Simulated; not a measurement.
TlBr (CsCl type, Pm-3m), a = b = c = 3.8393 Å, α = β = γ = 90.00°.

This is the LDA-relaxed structure.

Problem. All from DFT-LDA with PAW potentials, unless another level is named. Predict the electronic dielectric constant ε∞ (DFPT).

Solution. 7.20.

Problem. Next, the Bader charges?

Solution. Tl +0.59, Br -0.59 e.

Problem. Give the Born charges (a third of the trace).

Solution. Tl +2.24, Br -2.24 e.

The LDA relaxation kept the symmetry of its start. Scalar-relativistic: spin–orbit coupling is off unless named, which matters more the heavier the elements.

Potentials: the later of the program's two PAW sets.
